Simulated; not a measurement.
# Computed properties of ZnCu$_{2}$GeS$_{4}$

ZnCu2GeS4:
```yaml
crystal:
  lattice:
    - [-2.62760, 2.62760, 5.26417]
    - [2.62760, -2.62760, 5.26417]
    - [2.62760, 2.62760, -5.26417]
  atoms:
    - { symbol: Zn, position: [0.00000, 0.00000, 0.00000] }
    - { symbol: Cu, position: [0.25000, 0.75000, 0.50000] }
    - { symbol: Cu, position: [0.75000, 0.25000, 0.50000] }
    - { symbol: Ge, position: [0.50000, 0.50000, 0.00000] }
    - { symbol: S, position: [0.87283, 0.87283, 0.48808] }
    - { symbol: S, position: [0.12717, 0.61525, 0.00000] }
    - { symbol: S, position: [0.38475, 0.38475, 0.51192] }
    - { symbol: S, position: [0.61525, 0.12717, 0.00000] }
```

Space group I-42m (No. 121); conventional cell a = b = 5.255 Å, c = 10.528 Å, α = β = γ = 90.00°.

Method: DFT-PBEsol with PAW potentials. Structure relaxed to zero pressure with the same functional. Other levels are named where they apply.

Cell and energy:

```json
{
 "volume_per_atom": "18.17 Å³",
 "density": "4.49 g/cm³",
 "Formation energy from the elements (no fitted shifts)": "-0.48 eV/atom"
}
```

Electronic structure:

```json
{
 "band_gap": "0.40 eV (direct)",
 "valence_band_maximum": "at Γ",
 "conduction_band_minimum": "at Γ",
 "electron_effective_mass": "0.097, 0.097, 0.12 mₑ (principal values)",
 "Hole effective mass, band 1 of 2 at the edge": "0.74 along x, 0.64 along z (mₑ)",
 "Hole effective mass, band 2 of 2 at the edge": "0.11 along x, 0.64 along z (mₑ)",
 "Hole effective mass with spin–orbit coupling": "0.19, 0.19, 0.66 mₑ (principal values)",
 "HSE06 gap on the PBEsol cell": "1.60 eV",
 "Gap with spin–orbit coupling": "0.39 eV"
}
```

Mechanics:

```json
{
 "Bulk modulus (Birch–Murnaghan fit)": "85.9 GPa",
 "Pressure derivative B′": "4.8",
 "Elastic constants (relaxed ions, GPa)": "C11 = 115, C12 = 71.5, C13 = 71.2, C33 = 116, C44 = 50.3, C66 = 49.9",
 "mechanical_stability": "stable (all eigenvalues of C positive)",
 "hill_bulk_and_shear_moduli": "86.0 and 36.1 GPa",
 "Young's modulus": "95.1 GPa",
 "Poisson's ratio": "0.32",
 "debye_temperature_from_the_elastic_constants": "359 K",
 "Piezoelectric stress constants (proper, relaxed ions, C/m²)": "e14 = e25 = 0.08"
}
```

Dielectric response:

```json
{
 "Electronic dielectric constant ε∞ (DFPT)": "9.90 (xx = yy), 10.8 (zz)",
 "Born charges (a third of the trace)": "Zn +2.09, Cu +0.65, Ge +2.90, S -1.57 e"
}
```

Charges:

```json
{
  "bader_charges": "Zn +0.85, Cu +0.46, Ge +1.23, S -0.75 e"
}
```

The first step of the workflow began from a Materials Project structure, measured or hypothetical; the Crystallography Open Database copy checked does not list it. Whether it is the stable phase at ambient conditions was not checked. The cell was relaxed with PBEsol under the symmetry of its start; whether a distortion lowers the energy is not shown. The run is not spin-polarised. Signs of piezoelectric constants follow the polarity of the cell as given. The references are the lowest solids computed at this level, not always the standard phases. Spin–orbit coupling is left out wherever it is not named.

Potentials: the later of the program's two PAW sets.
